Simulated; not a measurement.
## Ra2P in the antiCdI2 structure

Level of theory: DFT, PBEsol, scalar-relativistic, no spin polarisation; plane waves to 600 eV with PAW datasets, 8×8×4 k-mesh, Gaussian smearing of 0.05 eV; PAW files: the program's generated set soft_2.

```
Ra P
1.0
     4.68577    0.00000    0.00000
    -2.34289    4.05800    0.00000
     0.00000    0.00000    8.18785
Ra P
2 1
Cartesian
  0.0000 2.7053 1.7637
  2.3429 1.3527 6.4241
  0.0000 0.0000 0.0000
```

The start was a prototype's sites filled with these elements, not a measured cell.

The cell is relaxed to zero pressure at this level.

The cell has space group P-3m1 (read at 0.01 Å). In it the stress is -0.02, -0.02, -0.01, 0.00, 0.00, 0.00 GPa and the largest force component 0.000 eV/Å. Each change below starts from this cell, without further relaxation. Stress is in GPa, positive in compression, in the order xx, yy, zz, yz, xz, xy; energies are counted from the cell above and are free energies with the smearing's entropy, which match forces and stress in a metal.

Task: What happens when atom 1 (Ra) is moved by 0.02 Å along y?

Result: The energy changes by 0.4 meV per cell, and the force on it along the shift is -0.0364 eV/Å (−F/u = 1.82 eV/Å²). Stress: 0.01, -0.04, -0.01, -0.08, 0.00, 0.00.
```
atom  Fx (eV/Å)      Fy      Fz
 Ra1      0.000  -0.036   0.001
 Ra2      0.000   0.008   0.000
  P3      0.000   0.029  -0.001
```

Task: What stress follows from an engineering strain of -2 % in xy, atoms carried along?

Result: -0.01, -0.01, 0.00, -0.01, -0.11, 0.24 GPa; the energy changes by 2.3 meV per cell.
```
atom  Fx (eV/Å)      Fy      Fz
 Ra1     -0.028  -0.002   0.001
 Ra2      0.028   0.002  -0.001
  P3      0.000   0.000   0.000
```
The change of the stress over the strain gives a clamped-atom stiffness of about 12.0 GPa for this component.
In a harmonic crystal the energy would rise by V(½Cε² − σ₀ε), with σ₀ the stress of the unstrained cell, = 2.3 meV, which matches.

Spin–orbit coupling, which matters for such heavy elements, is left out. The cell is a metal with an odd number of electrons, and spin polarisation wasn't tried.

Run times: 3 timed runs behind this (PBEsol single point; inputs of 3 atoms) took 9.1 to 14 s of wall time each, on 4 threads of Intel Xeon Gold 6455B (Sapphire Rapids). Launch command: `dft run input.yaml --threads 4 --pin off --max-ram 4096MiB --backend cpu --events-out ev --progress --plain --runs-dir out`. The hosts were shared with other jobs. The program was a development build.
